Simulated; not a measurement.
## Is this Co₂Si₃Ru stable against decomposition?

Level of theory: DFT PBE, scalar-relativistic, plane waves, PAW. All cells share a 420 eV cutoff and Γ-centred k meshes spaced at most about 0.3 Å⁻¹ (about 0.25 or finer for metals, 2π included). Spin is collinear in cells that carry moments; the others ran without spin or lost their moments.

Formation energies are uncorrected and refer to the elements' standard structures at the same level.

Temperature and zero-point effects are left out. The magnetic state reached may not be the lowest.

The competitors are the elements and 13 reference phases of this chemical system (from databases or known types, among them Co2Si, Co3Ru, Co3Si, Co4Ru, CoRu, CoSi, CoSi2, CoSi3), relaxed at the same level; other known phases may be missing.

The candidate was reached from: Ru/Co ordered on a cell of SiRu.

```
CELL_PARAMETERS angstrom
3.99687 0.00000 0.00000
-1.99843 3.46139 0.00000
0.00000 0.00000 5.02888
ATOMIC_POSITIONS crystal
Si 0.00000 0.00000 0.00000
Si 0.33333 0.66667 0.68850
Si 0.66667 0.33333 0.31150
Co 0.66667 0.33333 0.83505
Co 0.33333 0.66667 0.16495
Ru 0.00000 0.00000 0.50000
```

Task: Into what would it decompose?

Result: Its formation energy is -0.425 eV/atom. The lowest competing mixture at this composition is this:

| phase | space group | source | share of atoms | ΔE_f (eV/atom) |
| --- | --- | --- | --- | --- |
| CoSi | P2_13 (No. 198) | Materials Project | 0.6667 | -0.606 |
| SiRu | P2_13 (No. 198) | Materials Project | 0.3333 | -0.633 |

The mixture lies at -0.615 eV/atom, and the candidate lies 190 meV/atom above it. The candidate matches no cell in the subsets of the Crystallography Open Database and the Materials Project at hand. It is metastable at best. Whether it is a true minimum wasn't tested by phonons. It carries parallel moments up to 0.8 μB.
